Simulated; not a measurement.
## Data sheet: NbAs (DFT)

NbAs:
```xyz
2
Lattice="3.1802 0.0000 0.0000 0.0000 3.1802 0.0000 0.0000 0.0000 3.1802" Properties=species:S:1:pos:R:3 pbc="T T T"
Nb     0.0000     0.0000     0.0000
As     1.5901     1.5901     1.5901
```

Space group Pm-3m (No. 221), CsCl type; conventional cell a = b = c = 3.180 Å, α = β = γ = 90.00°.

Method: PBEsol in a plane-wave PAW code. Structure relaxed to zero pressure with the same functional. Other levels are named where they apply.

**Cell and energy**

Volume per atom: 16.08 Å³
Density: 8.66 g/cm³
Formation energy from the elements (no fitted shifts): -49 kJ/mol of atoms

**Electronic structure**

* **Electronic character**: metallic (no gap)
* **Density of states at the Fermi level**: 0.58 states/eV per atom (mean over ±0.08 eV)
* **Gap with spin–orbit coupling**: none (metallic)

**Mechanics**

* **Bulk modulus (Birch–Murnaghan fit)**: 182 GPa
* **Pressure derivative B′**: 4.4
* **Elastic constants (relaxed ions, GPa)**: C11 = 339, C12 = 105, C44 = 117
* **Mechanical stability**: stable (all eigenvalues of C positive)
* **Hill bulk and shear moduli**: 183 and 117 GPa
* **Young's modulus**: 290 GPa
* **Poisson's ratio**: 0.24
* **Debye temperature from the elastic constants**: 481 K

**Phonons**

Highest zone-centre frequency: 177 cm^-1
Zone-centre stability: no imaginary mode at Γ

A made-up cell: these elements were put on the sites of a structure type; neither database checked (COD, Materials Project) lists it. COD files the formula under space group No. 109, so this cell is another polymorph or a model. Its standing as an ambient phase is unchecked. The cell was relaxed with PBEsol under the symmetry of its start. The run is not spin-polarised. As this level gives no gap, shear constants depend on the k-mesh and smearing (Fermi–Dirac, 0.1 eV here). As this level gives no gap, phonon frequencies hold no LO–TO term and depend on the k-mesh and smearing (Fermi–Dirac, 0.1 eV here). The references are the lowest solids computed at this level, not always the standard phases. Scalar-relativistic: spin–orbit coupling is off unless named, which matters more the heavier the elements.

Potentials: the earlier of the program's two PAW sets. The files were generated under PBE; for other functionals the program regenerates the frozen cores, and for LDA and PBEsol the local potential too.
